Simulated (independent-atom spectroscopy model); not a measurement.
# Neutron scattering length density of LiCuO₂

Material: LiCuO₂, density 4.607 g/cm³ (from a DFT-relaxed cell). Calculated from tabulated bound coherent scattering lengths (real part) and cross sections, with absorption scaled as 1/v; nuclear scattering only.

Wavelength 2.5 Å.

| Quantity | Value |
| --- | --- |
| Scattering length density | 4.72 × 10⁻⁶ Å⁻² |
| Critical q | 0.0154 Å⁻¹ |
| Absorption coefficient | 2.80 cm⁻¹ |
| Incoherent coefficient | 0.0398 cm⁻¹ |
| N × coherent cross section (no crystal structure) | 0.444 cm⁻¹ |
| 1/e length, absorption and incoherent | 3.53 mm |
| X-ray scattering length density at Cu Kα (rₑNΣf₁, Henke) | 35.2 × 10⁻⁶ Å⁻² |
